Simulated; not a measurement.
# What DFT gives for K3Mo

```
Mo K
1.0
     4.89696    0.00000    0.00000
     0.00000    4.89696    0.00000
     0.00000    0.00000    4.89696
Mo K
1 3
Direct
  0.00000 0.00000 0.00000
  0.00000 0.50000 0.50000
  0.50000 0.00000 0.50000
  0.50000 0.50000 0.00000
```

The numbers come from plane-wave PAW DFT: PBE, no spin polarisation, 420 eV, 7×7×7 Γ-centred k points, fermi-dirac occupations (width 0.1 eV). Nothing was relaxed.

(1) Give the Bader charges.

(2) What does the stress say?

(3) What is the formation energy?

(4) What do density and ELF say about some of the short contacts?

(5) Metal or insulator?

Origin: a known structure type with other elements, at an estimated volume, so it need not be a known compound. Caveats: many states at the Fermi level without spin polarisation, so a magnetic state may lie lower.

Results:

(1) Bader charges in e: K +0.45, Mo -1.36. In the mean K gives up most and Mo takes most.

(2) The pressure is 6.7 GPa (compression positive), so with the atoms held at these fractions the cell would first expand.

(3) 1.89 eV an atom against the elements' usual phases (free molecules for gases, crystals otherwise, with no correction for O₂ or N₂), so at this geometry it isn't bound against them. Relaxing would lower it.

(4) Mo–K at 3.46 Å: least valence density 0.09 e/Å³ and ELF 0.09 there. K–K at 3.46 Å: least valence density 0.04 e/Å³ and ELF 0.03 there. Both are smooth PAW fields, read partly inside the augmentation spheres.

(5) It is a metal, with about 11 states/eV a cell as the mean within 0.25 eV of the Fermi level, mostly Mo d (90 %).

Time and hardware: the run behind this (4 atoms in its input) took 16 s (wall time) on one thread (processor not recorded). The program was a development build.
